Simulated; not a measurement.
A starting guess for PtC:

```yaml
crystal:
  lattice:
    - [2.97700, 0.00000, 0.00000]
    - [-1.48850, 2.57816, 0.00000]
    - [0.00000, 0.00000, 2.90555]
  atoms:
    - { symbol: Pt, position: [0.00000, 0.00000, 0.00000] }
    - { symbol: C, position: [0.33333, 0.66667, 0.50000] }
```

Problem. What pressure does PBEsol in a plane-wave PAW code find here?

Solution. -5.5 GPa.

Problem. Cell and atoms are relaxed under the start's symmetry. What changes?

Solution. The volume shrinks by 1.8 % and the energy changes by -6 meV/atom; space group P-6m2. Structure at the end of this first relaxation, on a coarse k-mesh:
```yaml
crystal:
  lattice:
    - [2.97744, 0.00000, 0.00000]
    - [-1.48872, 2.57854, 0.00000]
    - [0.00000, 0.00000, 2.85341]
  atoms:
    - { symbol: Pt, position: [0.00000, 0.00000, 0.00000] }
    - { symbol: C, position: [0.33333, 0.66667, 0.50000] }
```

The start of the workflow was typed in or built on a structure type; neither database checked (COD, Materials Project) lists it. The PBEsol relaxation kept the symmetry of its start. At this level the phase is dynamically unstable (imaginary phonons). No spin polarisation was allowed. Its formation energy is positive at this level. With the imaginary phonons, this makes the cell a hypothetical structure held by its symmetry, not a metastable phase. Spin–orbit coupling is left out wherever it is not named.

Potentials: the earlier of the program's two PAW sets. The files were generated under PBE; for other functionals the program regenerates the frozen cores, and for LDA and PBEsol the local potential too.
